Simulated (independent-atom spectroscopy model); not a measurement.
# ZrCoF₆: photoelectron survey

Material: ZrCoF₆, density 3.637 g/cm³ (from a cell in the Crystallography Open Database). Simulated without chemical shifts from Dirac-Slater cross sections, dipole angular factors and TPP-2M paths; analyser transmission is flat. The TPP-2M gap parameter is set to 0, which shortens the paths if the solid is an insulator. At this photon energy non-dipole terms are ignored and TPP-2M is extrapolated. Listed are full shells bound by more than 14 eV, with kinetic energy above 150 eV and area above 1 % of the strongest (a doublet is listed only if both partners pass the cuts on binding and kinetic energy, and then whole if its stronger partner passes 1 %); Auger lines and the 2s levels of N, O and F are left out, and shallow levels are bands in real solids.

Conditions: photon energy 5414.7 eV, 54.7° between source and analyser.

```csv
binding energy (eV),assignment,relative intensity
27.1,Zr 4p3/2,2.8
28.5,Zr 4p1/2,1.6
50.6,Zr 4s,2.8
58.9,Co 3p3/2,3.0
59.9,Co 3p1/2,1.6
101.0,Co 3s,4.9
178.8,Zr 3d5/2,4.2
181.1,Zr 3d3/2,2.9
329.8,Zr 3p3/2,20.2
343.5,Zr 3p1/2,11.1
430.3,Zr 3s,16.1
685.4,F 1s,56.1
778.1,Co 2p3/2,21.3
793.2,Co 2p1/2,11.4
925.1,Co 2s,29.7
2223.0,Zr 2p3/2,100.0
2307.0,Zr 2p1/2,53.9
2532.0,Zr 2s,56.5
```

Q: How do the shares of the listed intensity compare with the atomic fractions?

A: Zr: 68.0 % of the intensity, 12.5 % of the atoms; Co: 18.0 % of the intensity, 12.5 % of the atoms; F: 14.0 % of the intensity, 75.0 % of the atoms. Subshell cross sections and mean free paths differ from peak to peak.
